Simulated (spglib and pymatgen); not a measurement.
Here is the system:

```
CELL_PARAMETERS angstrom
      4.38312     0.00000     0.00000
      0.00000     4.38312     0.00000
      0.00000     0.00000     4.38312
ATOMIC_POSITIONS crystal
  Co 0.85410 0.64590 0.35410
  Co 0.64590 0.35410 0.85410
  Co 0.35410 0.85410 0.64590
  Co 0.14590 0.14590 0.14590
  Si 0.15654 0.34346 0.65654
  Si 0.34346 0.65654 0.15654
  Si 0.65654 0.15654 0.34346
  Si 0.84346 0.84346 0.84346
```

Determine the space group and list the independent atoms.

Cubic, point group 23, Pearson symbol cP8; the primitive cell holds 8 atoms. Sites, in one of the equivalent choices of origin:

Space group P2₁3 (No. 198); a = b = c = 4.383 Å, α = β = γ = 90.00°

```tsv
atom	site	symmetry	x	y	z
Co	4a	.3.	0.1459	0.1459	0.1459
Si	4a	.3.	0.8435	0.8435	0.8435
```

Structure: Materials Project mp-7577, relaxed with DFT. (spglib and pymatgen; tolerance 0.01 Å.)
